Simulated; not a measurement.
## SiP2 and its competing phases

Method: DFT PBE, scalar-relativistic, plane waves, PAW. Settings: cutoff 420 eV, Γ-centred meshes spaced at most about 0.3 Å⁻¹, and about 0.25 Å⁻¹ or finer for metals (2π included), Gaussian smearing. No spin polarisation.

Energies over the elements count from the elements' standard structures at the same level, with no fitted energy shifts. The references include black phosphorus.

These are static total energies at zero pressure. No dispersion correction is applied, so the spacing and binding between layers, chains or molecules are poorly described (Pbam), and this can change margins and order among such cells. The reference form of P is held partly by dispersion forces, which this level lacks.

The competitors are the elements and 2 reference phases of this chemical system (from databases or known types: SiP, SiP2), relaxed at the same level; other known phases may be missing.

The candidate was reached from: 4-, 6-connected net, elements by coordination.

```xyz
6
Lattice="6.2429 0.0000 0.0000 0.0000 6.2429 0.0000 0.0000 0.0000 2.5041" Properties=species:S:1:pos:R:3 pbc="T T T"
Si    0.0000    0.0000    0.0000
Si    3.1215    3.1215    0.0000
P     0.7811    2.3403    0.0000
P     2.3403    5.4618    0.0000
P     5.4618    3.9026    0.0000
P     3.9026    0.7811    0.0000
```

Question: Is it stable, and against what?

Answer: Not the lowest form: another structure of the same formula lies lower. Its formation energy is 0.062 eV/atom. The lowest competing phase at this composition is this:

```csv
phase,space group,source,share of atoms,ΔE_f (eV/atom)
SiP2,Pbam (No. 55),Materials Project,1.0000,-0.151
```

The candidate lies 0.21 eV/atom above this phase. The candidate matches no cell in the subsets of the Crystallography Open Database and the Materials Project at hand. The margin is far too high for a likely synthesis. 
